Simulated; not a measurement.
**MnZn under compression and expansion**

```xyz
2
Lattice="2.9992 0.0000 0.0000 0.0000 2.9992 0.0000 0.0000 0.0000 2.9992" Properties=species:S:1:pos:R:3 pbc="T T T"
Mn    0.0000    0.0000    0.0000
Zn    1.4996    1.4996    1.4996
```

Conventional cell: a = 2.999 Å, b = 2.999 Å, c = 2.999 Å, α = 90.00°, β = 90.00°, γ = 90.00°. Around Mn (atom 1) lie 8 Zn at 2.60 Å. Zn (atom 2) is surrounded by 8 Mn at 2.60 Å.

The cell is the one relaxed in the Materials Project (mp-11503), not relaxed further here; entries there can be hypothetical.

Other magnetic orders may lie lower; this is the state that the run reached.

Methods: DFT, r2SCAN, all-electron LAPW, scalar-relativistic; DFT, r2SCAN, PAW with the program's default frozen-core files, scalar-relativistic.

For LAPW: a Γ-centred 12×12×12 k mesh, Fermi–Dirac smearing of 0.03 eV, basis error target 0.5 meV/atom, spin-polarised from start moments Mn1 4 μB. PAW takes a cutoff of 500 eV at this cell (files made with PBE, cores remade for this functional). The runs share mesh, smearing and spin set-up. Plane-wave (PAW) pressures include the program's estimate of the Pulay term.

The cell above is scaled evenly, with fractional coordinates and shape held.

```csv
V/V(cell),V (Å³/atom),"P, LAPW (GPa)","P, PAW (GPa)","moment, LAPW (μB)","free energy over the lowest listed, PAW (meV/atom)"
0.9600,12.949,11.46,11.41,3.57,42.3
0.9800,13.219,8.87,8.70,3.62,25.6
1.0000,13.489,6.31,6.25,3.66,12.9
1.0200,13.759,3.86,3.78,3.68,4.5
1.0400,14.028,1.70,1.62,3.70,0.0
```

Cost: 10 timed runs behind this (inputs of 2 atoms) took 20 to 89 s of wall time each (median 52 s), on one thread (processor not recorded). The program was a development build.
